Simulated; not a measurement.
A run. Input:

Input:
```yaml
crystal:
  lattice:
    - [-1.5681481296, 1.5681481296, 1.5681481296]
    - [1.5681481296, -1.5681481296, 1.5681481296]
    - [1.5681481296, 1.5681481296, -1.5681481296]
  atoms:
    - { symbol: W, position: [0.0, 0.0, 0.0] }
kpoints:
  mp_grid: { grid: [18, 18, 18] }
basis: { xc_grid: 2 }
hamiltonian:
  xc: lda
  pseudopotentials: { paw: { folder: ./paw }, kind: paw }
scf:
  occupations: { method: gaussian, width: 0.1 }
relax:
  f_tol: 0.002
  max_steps: 60
  cell: { stress_tol: 0.015 }
output: { eigenvalues: true }
```

Output (shortened):

```
Pseudopotential: W, paw, valence charge 14
Functional definition: SPW92
Crystal: 1 atoms, lattice volume = 15.425 Å³
Basis set: ecut = 420 eV, 321 PW (Γ), exchange–correlation on 40×40×40 points (8 copies of the dense FFT grid, shifted against one another)
Bands: 11, of which v1, the nominal top of the filled ones, is band 7 counted from 1 (6 counted from 0)
Symmetry: 48 space group operations
Space group: Im-3m (ITA 229), of the structure as read, at distance tolerance 2.5e-5 Å
k-points: 195 of 5832
SCF iter   1: F=—  HF=-10130.883441 eV  |F-HF|=—  |Δ(HF+E_count)|=         —  Δρ=6.10e-2  dr2=4.69e-1  ethr=3.10e-3  ⟨swp⟩=5.0  Hψ=11202  notcnv=0
preconditioner: auto → none
SCF iter   2: F=—  HF=-10130.694288 eV  |F-HF|=—  |Δ(HF+E_count)|=   1.89e-1  Δρ=2.19e-2  dr2=3.09e-2  ethr=3.10e-3  ⟨swp⟩=2.6  Hψ=4980  notcnv=0  defer=15
SCF iter   3: F=—  HF=-10130.683502 eV  |F-HF|=—  |Δ(HF+E_count)|=   1.08e-2  Δρ=5.96e-3  dr2=1.66e-3  ethr=2.21e-4  ⟨swp⟩=2.5  Hψ=2754  notcnv=0  defer=15
SCF iter   4: F=—  HF=-10130.682867 eV  |F-HF|=—  |Δ(HF+E_count)|=   6.35e-4  Δρ=1.76e-4  dr2=1.23e-6  ethr=1.18e-5  ⟨swp⟩=1.0  Hψ=2130  notcnv=0  defer=15
SCF iter   5: F=—  HF=-10130.682862 eV  |F-HF|=—  |Δ(HF+E_count)|=   5.24e-6  Δρ=2.98e-5  dr2=5.20e-8  ethr=7.14e-10  ⟨swp⟩=6.5  Hψ=10765  notcnv=0
SCF iter   6: F=-10130.682862 eV  HF=-10130.682862 eV  |F-HF|=5.64e-11  |Δ(HF+E_count)|=   2.28e-8  Δρ=9.12e-7  dr2=9.03e-11  ethr=3.72e-10  ⟨swp⟩=2.0  Hψ=7021  notcnv=0
SCF 1 converged in 6 iterations: F = -10130.682862 eV  dr2 = 9.03e-11
relax step   1: F+E_penalty+E_count = -10130.68286190 eV  Δ(F+E_penalty+E_count) = +0.000e0 eV  max|allowed force component| = 0.000e0 eV/Å  Δτ_max = 0.0000 Å  P = -0.049 GPa  Ω = 15.425 Å³  (6 SCF iters, dr2 threshold 1.00e-7 eV, accepted)
Crystal: 1 atoms, lattice volume = 15.417 Å³
iter 1 solved again at ethr=1.00e-10 eV; its pass at ethr=3.10e-3 eV (dr2=1.40e-8 eV) is discarded
SCF iter   1: F=—  HF=-10130.682863 eV  |F-HF|=—  |Δ(HF+E_count)|=         —  Δρ=1.49e-5  dr2=9.99e-9  ethr=1.00e-10  ⟨swp⟩=2.0  Hψ=14034  notcnv=0
preconditioner: auto → none
SCF iter   2: F=-10130.682863 eV  HF=-10130.682863 eV  |F-HF|=4.77e-9  |Δ(HF+E_count)|=   1.38e-8  Δρ=7.28e-6  dr2=2.24e-9  ethr=4.24e-11  ⟨swp⟩=2.0  Hψ=6449  notcnv=0
SCF 2 converged in 2 iterations: F = -10130.682863 eV  dr2 = 2.24e-9
relax step   2: F+E_penalty+E_count = -10130.68286278 eV  Δ(F+E_penalty+E_count) = -8.789e-7 eV  max|allowed force component| = 0.000e0 eV/Å  Δτ_max = 0.0000 Å  P = +0.124 GPa  Ω = 15.417 Å³  energy of the carried Pulay correction = +2.729e-6 eV  (2 SCF …
Crystal: 1 atoms, lattice volume = 15.423 Å³
iter 1 solved again at ethr=2.18e-11 eV; its pass at ethr=3.10e-3 eV (dr2=3.05e-9 eV) is discarded
SCF iter   1: F=—  HF=-10130.682863 eV  |F-HF|=—  |Δ(HF+E_count)|=         —  Δρ=3.65e-6  dr2=8.83e-10  ethr=2.18e-11  ⟨swp⟩=2.9  Hψ=14955  notcnv=0
preconditioner: auto → none
SCF iter   2: F=—  HF=-10130.682863 eV  |F-HF|=—  |Δ(HF+E_count)|=  4.18e-10  Δρ=1.52e-6  dr2=1.04e-10  ethr=6.31e-12  ⟨swp⟩=2.8  Hψ=3310  notcnv=0
SCF iter   3: F=—  HF=-10130.682863 eV  |F-HF|=—  |Δ(HF+E_count)|=  2.00e-10  Δρ=2.44e-7  dr2=4.12e-12  ethr=7.40e-13 (applied; sched 1.00e-12)  ⟨swp⟩=1.0  Hψ=2145  notcnv=0
SCF iter   4: F=-10130.682863 eV  HF=-10130.682863 eV  |F-HF|=3.64e-12  |Δ(HF+E_count)|=  5.46e-12  Δρ=1.27e-8  dr2=9.35e-15  ethr=1.00e-12  ⟨swp⟩=4.0  Hψ=7037  notcnv=0
SCF 3 converged in 4 iterations: F = -10130.682863 eV  dr2 = 9.35e-15
relax step   3: F+E_penalty+E_count = -10130.68286301 eV  Δ(F+E_penalty+E_count) = -1.110e-6 eV  max|allowed force component| = 0.000e0 eV/Å  Δτ_max = 0.0000 Å  P =  0.000 GPa  Ω = 15.423 Å³  energy of the carried Pulay correction = +7.694e-7 eV  (4 SCF iters, accepted)
Crystal: 1 atoms, lattice volume = 15.423 Å³
iter 1 solved again at ethr=2.78e-9 eV; its pass at ethr=3.10e-3 eV (dr2=3.89e-7 eV) is discarded
SCF iter   1: F=—  HF=-10130.682863 eV  |F-HF|=—  |Δ(HF+E_count)|=         —  Δρ=3.41e-8  dr2=1.16e-13  ethr=2.78e-9  ⟨swp⟩=3.0  Hψ=17906  notcnv=0
preconditioner: auto → none
SCF iter   2: F=-10130.682863 eV  HF=-10130.682863 eV  |F-HF|=3.64e-12  |Δ(HF+E_count)|=  1.71e-10  Δρ=1.93e-8  dr2=5.52e-14  ethr=1.00e-12  ⟨swp⟩=6.8  Hψ=11021  notcnv=0
SCF 4 converged in 2 iterations: F = -10130.682863 eV  dr2 = 5.52e-14
relax step   4: F+E_penalty+E_count = -10130.68286301 eV  Δ(F+E_penalty+E_count) = +0.000e0 eV  max|allowed force component| = 0.000e0 eV/Å  Δτ_max = 0.0000 Å  P =  0.000 GPa  Ω = 15.423 Å³  stress off target by 1.66e-4 GPa  SCF on the basis re-selected at …
basis re-selected at this cell: Δ(F+E_penalty+E_count) = +0.000e0 eV, ΔP =  0.000 GPa vs the last step
SCF converged after 2 iterations
Stability not checked: this state was not tested for a lower state beside it, because too few of the mixer's solves of this state at the end of the SCF gave a …
Free energy (F): -10130.682863 eV
Harris-Foulkes:  -10130.682863 eV  (|F-HF|=3.64e-12)
Internal energy: -10130.679198 eV  (E = F + TS)
E sigma→0 (E₀):  -10130.681031 eV
Entropy (-TS):   -0.003665 eV (-3.665 meV/atom)
Fermi energy:    22.751439 eV
--- Per-component energies (eV) ---
  E_band       = -79.461556
  E_kinetic    = 423.660255
  E_local      = -529.066429  (includes V_loc(G=0)·N_el)
  E_nonlocal   = -19.643018
  E_hartree    = 222.843721
  E_xc         = -266.494226
  E_vxc        = -232.286771  (∫ρ·V_xc dr)
  E_paw        = -8324.723958  (= ΣΔE_a)
  E_vpaw       = -167.813175  (= ΣTr[D̂ρ^β])
  E_aug_tail   = 0.000147  (compensation charges beyond the density's cutoff)
  E_ewald      = -1637.538939
  E_core_change = 0.283249  (= ΣΔE_core)
  E_smearing   = -0.003665  (= −TS)
  E_closure    = 0.000000  (closes the sum)
  Σ components = -10130.682863   (vs F -10130.682863, Δ=0.00e0)
  [band-id]    e_kinetic+e_local+e_nonlocal+2·e_hartree+e_vxc+e_vpaw+e_augmentation_tail = -79.461549   (vs E_band -79.461556, Δ=6.83e-6)
--- Forces (eV/Å), atoms counted from 1 ---
  atom   1  W      0.00000000     0.00000000     0.00000000
  max |Σ_I F_I| component: 0.0 eV/Å
--- Stress (GPa, compression-positive) ---
       -0.000166       0.000000       0.000000
        0.000000      -0.000166       0.000000
        0.000000       0.000000      -0.000166
  P = ⅓ Tr σ = -0.0002 GPa (-0.002 kbar)
--- Band table (eV; the first three rows and the last of 195) ---
  k-point 0: bands = ["-51.3301", "-14.8348", "-14.8348", "-14.8348", "13.0195", "21.4523", "21.4523", "21.4523", "25.0115", "25.0115", "37.4289"]
  k-point 1: bands = ["-51.3255", "-14.8815", "-14.8492", "-14.8351", "13.1754", "21.3581", "21.4330", "21.6031", "24.8580", "25.0129", "37.5623"]
  k-point 2: bands = ["-51.3124", "-15.0144", "-14.8906", "-14.8358", "13.6246", "21.0977", "21.3469", "22.0503", "24.5312", "25.0247", "37.9004"]
  k-point 194: bands = ["-51.0649", "-15.8249", "-15.8249", "-15.8249", "16.6984", "16.6984", "28.1062", "28.1062", "28.1062", "31.3124", "31.3124"]
--- Relaxed structure (3 steps of the walk, 2 accepted, 1 SCFs on fresh bases) ---
  F+E_penalty+E_count = -10130.68286301 eV   max|allowed force component| = 0.000e0 eV/Å   (the final SCF, on the basis selected at the relaxed cell)
  cell:  # Å, volume = 15.4226 Å³
    - [-1.5680725759628709, 1.5680725759628709, 1.5680725759628709]
    - [1.5680725759628709, -1.5680725759628709, 1.5680725759628709]
    - [1.5680725759628709, 1.5680725759628709, -1.5680725759628709]
  atoms:
    - { symbol: W, position: [0.0, 0.0, 0.0] }
```

Cost: very roughly 10 core-seconds on shared cores.

The LDA relaxation kept the symmetry of its start. The run is not spin-polarised. Scalar-relativistic: spin–orbit coupling is off unless named, which matters more the heavier the elements.

Potentials: the earlier of the program's two PAW sets. The files were generated under PBE; for other functionals the program regenerates the frozen cores, and for LDA and PBEsol the local potential too.

The program is a plane-wave DFT code.
